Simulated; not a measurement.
BaLiF₃:
```xyz
5
Lattice="4.0355 0.0000 0.0000 0.0000 4.0355 0.0000 0.0000 0.0000 4.0355" Properties=species:S:1:pos:R:3 pbc="T T T"
Ba     0.0000     0.0000     0.0000
Li     2.0178     2.0178     2.0178
F      0.0000     2.0178     2.0178
F      2.0178     0.0000     2.0178
F      2.0178     2.0178     0.0000
```

Relaxed with PBE. Special points in fractions of this cell's reciprocal vectors: Γ (0.000, 0.000, 0.000); X (0.000, 0.500, 0.000); M (0.500, 0.500, 0.000); R (0.500, 0.500, 0.500).

### Question
List the band energies nearest the valence-band maximum at these points for DFT-PBE with PAW potentials.

### Answer
In eV from the valence-band maximum; about four levels below and three above (degenerate sets whole), none deeper than 8.9 eV; points with the same levels are listed once.

```
k                             below                  above
-  --------------------------------  ---------------------
Γ  -0.77 -0.77 -0.77 0.00 0.00 0.00         6.67 6.67 7.92
X           -0.74 -0.74 -0.41 -0.41        8.01 8.48 10.15
M           -0.60 -0.60 -0.18 -0.15  8.72 9.05 10.59 10.59
R     -0.17 -0.17 -0.12 -0.12 -0.12         7.97 7.97 7.97
```

Space group Pm-3m (cubic perovskite). The first step of the workflow began from a Materials Project structure, measured or hypothetical; the Crystallography Open Database copy checked does not list it. Its standing as an ambient phase is unchecked. The cell was relaxed with PBE under the symmetry of its start; its stability against distortions is not shown here. Scalar-relativistic: spin–orbit coupling is off unless named, which matters more the heavier the elements.

Potentials: the later of the program's two PAW sets.
